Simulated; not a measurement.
BaCoS$_{2}$:
```
CELL_PARAMETERS angstrom
      4.29250     0.00000     0.00000
      0.00000     4.29250     0.00000
      0.00000     0.00000     8.73429
ATOMIC_POSITIONS crystal
  Ba 0.50000 0.00000 0.70197
  Ba 0.00000 0.50000 0.29803
  Co 0.50000 0.00000 0.08816
  Co 0.00000 0.50000 0.91184
  S  0.50000 0.00000 0.34274
  S  0.00000 0.50000 0.65726
  S  0.00000 0.00000 0.00000
  S  0.50000 0.50000 0.00000
```
The run is spin-polarised and ferromagnetic, in a weak-moment state: about 0.27 μB on each Co, pointing down (↓ is the majority spin).

Relaxed with PBEsol. Special points in fractions of this cell's reciprocal vectors: Γ (0.000, 0.000, 0.000); X (0.000, 0.500, 0.000); M (0.500, 0.500, 0.000); Z (0.000, 0.000, 0.500); R (0.000, 0.500, 0.500); A (0.500, 0.500, 0.500).

Problem. List the band energies nearest the Fermi level at these points for PBEsol in a plane-wave PAW code.

Solution. In eV from the Fermi level; about four levels below and three above (degenerate sets whole), none deeper than 8.9 eV; points with the same levels are listed once.

```tsv
k	below	above
Γ ↑	-0.92 -0.65 -0.19 -0.19	0.05 0.40 0.61 0.61
X ↑	-0.86 -0.86 -0.57 -0.57	0.26 0.26 0.81 0.81
M ↑	-0.54 -0.54 -0.40 -0.40	2.49 2.49 2.93 2.93
Z ↑	-1.86 -1.86 -0.92 -0.32	0.06 0.14 0.14
R ↑	-0.86 -0.86 -0.20 -0.20	0.26 0.26 0.74 0.74
A ↑	-0.42 -0.42 -0.21 -0.21	2.49 2.49 3.73 3.73
Γ ↓	-0.85 -0.37 -0.37 -0.34	0.13 0.48 0.48
X ↓	-1.07 -1.07 -0.78 -0.78	0.08 0.08 0.56 0.56
M ↓	-0.70 -0.70 -0.57 -0.57	2.29 2.29 2.90 2.90
Z ↓	-0.51 -0.34 -0.04 -0.04	0.08 0.25 0.25
R ↓	-1.05 -1.05 -0.42 -0.42	0.09 0.09 0.50 0.50
A ↓	-0.56 -0.56 -0.38 -0.38	2.29 2.29 3.71 3.71
```

Space group P4/nmm. The workflow started from an entry of the Crystallography Open Database (COD), which files this formula under 2 space groups. Whether it is the stable phase at ambient conditions was not checked. Symmetry was held in the PBEsol relaxation; whether a distortion lowers the energy is not shown. Spin order of the final state: ferromagnetic with weak moments, the only order shown. The size of the moment is not settled: this run used a 10×10×5 k-mesh, while an 8×8×4 mesh on a nearly equal cell gave only about 0.09 μB on each Co, so the splitting between ↑ and ↓ levels is uncertain. The real compound is an antiferromagnetic insulator with high-spin Co, and its measured cell is wider (a = 4.568 Å), so these levels belong to the weak-moment state and not to the real material. No Hubbard U is applied. Semilocal functionals without U, or a wrong spin state, can close a gap. Spin–orbit coupling is left out wherever it is not named.

Potentials: the later of the program's two PAW sets.
